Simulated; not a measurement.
La4HfO: balancing the decomposition

These are results of DFT PBE, scalar-relativistic, plane waves, PAW, not measurements. All cells share a 420 eV cutoff and Γ-centred k meshes spaced at most about 0.3 Å⁻¹ (about 0.25 or finer for metals, 2π included). No spin polarisation.

Formation energies are uncorrected and refer to the elements' standard structures at the same level (O₂ as a molecule).

These are static total energies at zero pressure. Spin–orbit coupling, which can matter for Hf, is left out.

A trial structure of La4HfO (reached from: Hf4AgPd type (P4/mmm); relaxed: space group P4/mmm (No. 123), a = 3.317 Å, c = 14.694 Å) has a formation energy of -0.493 eV/atom. At its composition the lowest mixture among the elements and 5 reference phases computed alike (others may be missing) consists of these:

| phase | source | ΔE_f (eV/atom) |
| --- | --- | --- |
| La (solid) | element | 0.000 |
| Hf (solid) | element | -0.001 |
| La2O3 (Ia-3) | COD | -3.419 |

The lowest database cell of Hf (-0.001) lies slightly below the reference, hence the non-zero entry.

Task: Write the balanced decomposition and find its energy per atom, per formula unit and per mole of formula units.

Result: Balancing La, Hf and O gives 3 La4HfO → 10 La + 3 Hf + La2O3. The left side holds 18 atoms, and the products take 10/18 (La), 3/18 (Hf) and 5/18 (La2O3) of them. The mixture therefore lies at 10/18 × (0.000) + 3/18 × (-0.001) + 5/18 × (-3.419) = -0.950 eV/atom. The reaction energy is -0.950 − (-0.493) = -0.457 eV/atom. Times 6 atoms that is -2.742 eV per La4HfO, and times 96.485 it is -265 kJ per mole of La4HfO. Decomposition is downhill, so the trial structure is unstable against this mixture.
